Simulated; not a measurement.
Polymorphs of RaS

Level of theory: DFT, PBEsol, scalar-relativistic, spin polarisation where moments were expected; plane waves to 600 eV with PAW datasets, Gaussian smearing of 0.05 eV.

10 relaxed cells of RaS are compared, each from another structure type and at zero pressure. Energies are at 0 K and, with meshes that differ between cells, good to about 5 meV/atom.

Q: Which of these relaxed cells, the lowest five of the 10, lies lowest?
A. Space group Cmcm. Conventional cell: a = 4.157 Å, b = 12.132 Å, c = 5.021 Å, α = 90.00°, β = 90.00°, γ = 90.00°. Ra (atom 1) has 7 S at 3.16 to 3.57 Å as nearest neighbours. S (atom 3) has 7 Ra at 3.16 to 3.57 Å as nearest neighbours.
B. Space group P6_3/mmc. Conventional cell: a = 4.469 Å, b = 4.469 Å, c = 7.860 Å, α = 90.00°, β = 90.00°, γ = 120.00°. Around Ra (atom 1) lie 6 S at 3.24 Å. S (atom 3) has 6 Ra at 3.24 Å as nearest neighbours.
C. Space group Fm-3m. The conventional cell has a = 6.527 Å, b = 6.527 Å, c = 6.527 Å, α = 90.00°, β = 90.00°, γ = 90.00°. Ra (atom 1) is surrounded by 6 S at 3.26 Å. S (atom 2) is surrounded by 6 Ra at 3.26 Å.
D. Space group P-6m2. Conventional cell: a = 4.414 Å, b = 4.414 Å, c = 4.027 Å, α = 90.00°, β = 90.00°, γ = 120.00°. Ra (atom 1) is surrounded by 6 S at 3.25 Å. S (atom 2) has 6 Ra at 3.25 Å as nearest neighbours.
E. Space group P6_3/mmc. The conventional cell has a = 4.498 Å, b = 4.498 Å, c = 7.914 Å, α = 90.00°, β = 90.00°, γ = 120.00°. Ra (atom 1) is surrounded by 6 S at 3.26 Å. S (atom 3) is surrounded by 6 Ra at 3.26 Å.

A: C. It is the rocksalt start (final group Fm-3m); the next lies 38 meV/atom higher.

| start | final group | ΔE (meV/atom) | V (Å³/atom) | gap (eV) | B0 (GPa) | unlike neighbours of Ra | their mean distance (Å) |
| --- | --- | --- | --- | --- | --- | --- | --- |
| rocksalt | Fm-3m | 0 | 34.76 | 2.20 | 43 | 6 | 3.26 |
| antiNiAs | P6_3/mmc | 38 | 33.98 | 2.03 | 41 | 6 | 3.24 |
| NiAs-type | P6_3/mmc | 89 | 34.66 | 2.27 | 40 | 6 | 3.26 |
| CrB-type | Cmcm | 98 | 31.65 | 2.10 | – | 7 | 3.33 |
| WC-type | P-6m2 | 109 | 33.98 | 1.89 | 40 | 6 | 3.25 |
| CsCl-type | Pm-3m | 121 | 28.99 | 1.68 | 48 | 8 | 3.35 |
| wurtzite | P6_3/mmc | 124 | 41.96 | 2.30 | 33 | 5 | 3.19 |
| zincblende | F-43m | 264 | 45.47 | 2.08 | 28 | 4 | 3.09 |
| PtS-type | P4_2/mmc | 493 | 44.79 | 0.66 | 25 | 4 | 3.12 |
| hBN¶ | P6_3/mmc | 655 | 91.54 | 1.72 | – | 3 | 3.01 |

Unlike neighbours are counted within 20 % of the shortest unlike distance from the first Ra site.

The lowest is the rocksalt start (final group Fm-3m), 38 meV/atom under the antiNiAs start (final group P6_3/mmc); for scale, kT at 300 K is 26 meV. The bonds lengthen as the coordination of Ra rises (3.10 Å with 4 neighbours, a mean of 2 cells, 3.19 Å with 5 neighbours, 3.25 Å with 6 neighbours, a mean of 4 cells, 3.33 Å with 7 neighbours, 3.35 Å with 8 neighbours; cells marked ¶ left out), since the same electrons are shared among more bonds, and yet the volume falls (45.1, 42.0, 34.3, 31.7, 29.0 Å³/atom), because higher coordination packs the atoms more densely. Some starts (wurtzite to h-MgO-type) relaxed away from their type, so their rows describe the final cell.

Most of these cells are trial structures from prototypes, so the list needn't hold the true ground state. ¶ A cell of separate layers, chains or molecules: without a dispersion correction their spacing is ill-determined, and with it the volume and the energy against dense forms. Spin–orbit coupling is left out, which matters for the heaviest elements here. All functionals run on datasets generated with PBE. The gaps are differences of one-electron levels. Semilocal functionals put them too low, often by a third to a half, so a small gap or a slight overlap here can be a sizeable gap in the solid.

All runs used the PAW datasets of the set soft_2.

Wall time of the runs with 2 to 4 atoms in the input, where recorded: PBEsol single point (22 runs), 0.92 to 56 s each; PBEsol fixed-volume relaxation (20 runs), 2.6 to 27 s each. They ran on 4 threads of various AMD EPYC, Arm Neoverse and Intel Xeon processors (where recorded). Launch command of the longest: `dft run input.yaml --threads 4 --pin off --max-ram 4096MiB --backend cpu --events-out ev --progress --plain --runs-dir out`. The times give a sense of scale, and aren't a controlled comparison. Some hosts were shared, so the times are rough. The program was a development build.
